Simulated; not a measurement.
BaS, P-3m1 layer, relaxed and computed with two functionals (plane waves, PAW).

```
functional       a (Å)  thickness (Å)    gap (eV)     IP (eV)
----------  ----------  -------------  ----------  ----------
PBE         (withheld)     (withheld)  (withheld)  (withheld)
r²SCAN+D4        5.256           3.13        3.24        4.28
```

### Question
Some entries are withheld; supply them.

### Answer

- PBE, a (Å): 5.263
- PBE, thickness (Å): 3.11
- PBE, gap (eV): 2.75
- PBE, IP (eV): 4.13

All cells were relaxed under the symmetry of their starts (and spin orders); stability against distortions was not tested throughout. Scalar-relativistic: spin–orbit coupling is off unless named, which matters more the heavier the elements. Constructed layers (a layer type filled with these elements): BaS, P-3m1 layer; BaS, P-3m1 layer.

Potentials: the later of the program's two PAW sets.

The program is a plane-wave DFT code.
